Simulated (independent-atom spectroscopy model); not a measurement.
Calculated for a thin film: kinematic factor at the mean atomic weight, Rutherford cross section in the laboratory frame with L'Ecuyer screening, area = atoms × cross section. Energy loss, isotope splitting and nuclear resonances are left out, resolution is ideal, and atoms about as light as the ion give no peak. Conditions: 1.5 MeV ⁴He ions, scattering angle 170°.

**Question.** Which composition gives this spectrum?

```
energy (keV)  relative intensity
         544                 3.3
        1362                74.1
        1383               100.0
```

In this model the signal per atom, relative to the largest, is 0.00947 for the peak at 544, 0.741 for the peak at 1362, 1.00 for the peak at 1383.

A. Ho₂Pt₃O₇
B. Ho₂Pt₂O₅
C. Ho₂Pt₂O₇
D. Ho₂Pt₃O₅

**Answer.** C. Assignments: 544 O, 1362 Ho, 1383 Pt. Intensity over signal per atom gives O 3.3/0.00947 ≈ 350, Ho 74.1/0.741 ≈ 100, Pt 100.0/1.00 ≈ 100, in the ratio 7 : 2 : 2.
